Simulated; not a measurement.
**LaNiI: competing structures**

Level of theory: DFT PBE, scalar-relativistic, plane waves, PAW. Settings: cutoff 420 eV, Γ-centred meshes spaced at most about 0.3 Å⁻¹, and about 0.25 Å⁻¹ or finer for metals (2π included), Gaussian smearing. Spin is collinear in cells that carry moments; the others ran without spin or lost their moments.

The zero of energy is the elements' standard structures at the same level; no fitted shifts are applied.

All energies are static (0 K, no zero-point motion). Only the structures computed here compete, so a lower one can exist. These runs have no spin–orbit coupling, which can matter for I. No Hubbard U is applied to the 3d shell of Ni. The reference form of I is held partly by dispersion forces, which this level lacks. Another magnetic order may lie lower.

Invented guesses were relaxed alike, and ends that match in structure, energy and magnetic state were merged. ΔE counts from the first row. Coordination counts I atoms around La and Ni (those within 1.25 times the shortest such distance or 1.15 times the sum of covalent radii; the shortest distance is added where it is long for a bond). The ends were matched against large subsets of the Crystallography Open Database and the Materials Project, so a missing match doesn't prove that a structure is unreported.

```json
{"#": "1", "reached from": "random cell", "type and space group": "P4/mmm (No. 123)", "atoms": "3", "Å³/atom": "28.3", "coordination": "La 8, Ni 2", "ΔE (meV/atom)": "0", "gap on mesh (eV)": "0.00", "moments": "none", "in databases": "no match"}
{"#": "2", "reached from": "ErHSe type (P-6m2)", "type and space group": "P-6m2 (No. 187)", "atoms": "3", "Å³/atom": "28.5", "coordination": "La 6, Ni 6 from 3.5 Å", "ΔE (meV/atom)": "41", "gap on mesh (eV)": "0.00", "moments": "none", "in databases": "no match"}
{"#": "3", "reached from": "random cell", "type and space group": "P4/mmm (No. 123)", "atoms": "3", "Å³/atom": "26.4", "coordination": "La 8, Ni 4", "ΔE (meV/atom)": "470", "gap on mesh (eV)": "0.00", "moments": "none", "in databases": "no match"}
{"#": "4", "reached from": "random cell", "type and space group": "P-6m2 (No. 187)", "atoms": "3", "Å³/atom": "29.6", "coordination": "La 3, Ni 6 from 3.6 Å", "ΔE (meV/atom)": "486", "gap on mesh (eV)": "0.00", "moments": "parallel, 0.3 μB", "in databases": "no match"}
```

The lowest: Space group P4/mmm (No. 123), tetragonal, a = 3.970 Å, c = 5.390 Å. Around La lie 4 Ni at 2.81 Å, 8 I at 3.89 Å and 4 La at 3.97 Å; around Ni lie 2 I at 2.69 Å and 4 La at 2.81 Å; I is surrounded by 2 Ni at 2.69 Å. Its energy over the elements is −0.42 eV/atom. Whether it is stable depends on the other phases of the system, which aren't compared here. An observed structure of this formula, if there is one, may be missing.

```
La Ni I
1.0
     3.97043    0.00000    0.00000
     0.00000    3.97043    0.00000
     0.00000    0.00000    5.38988
La Ni I
1 1 1
Direct
  0.00000 0.00000 0.00000
  0.50000 0.50000 0.00000
  0.50000 0.50000 0.50000
```

The second: Space group P-6m2 (No. 187), hexagonal, a = 4.572 Å, c = 4.720 Å. Around La lie 3 Ni at 2.64 Å and 6 I at 3.54 Å; around Ni lie 3 La at 2.64 Å and 6 I at 3.54 Å; around I lie 6 La at 3.54 Å and 6 Ni at 3.54 Å. Counting I atoms around La and Ni, the first has La 8, Ni 2 and the second has La 6, Ni 6 from 3.5 Å. Cells relaxed within their symmetry can be saddle points.

```cif
data_structure
_symmetry_space_group_name_H-M 'P-6m2'
_symmetry_Int_Tables_number 187
_cell_length_a 4.5721
_cell_length_b 4.5721
_cell_length_c 4.7202
_cell_angle_alpha 90.000
_cell_angle_beta 90.000
_cell_angle_gamma 120.000
_cell_volume 85.45
loop_
_atom_site_label
_atom_site_type_symbol
_atom_site_symmetry_multiplicity
_atom_site_Wyckoff_symbol
_atom_site_fract_x
_atom_site_fract_y
_atom_site_fract_z
_atom_site_occupancy
La1 La 1 a 0.00000 0.00000 0.00000 1
Ni1 Ni 1 c 0.33333 0.66667 0.00000 1
I1 I 1 f 0.66667 0.33333 0.50000 1
```

Some types were kept out of the candidates beforehand, so the set may lack a known form.
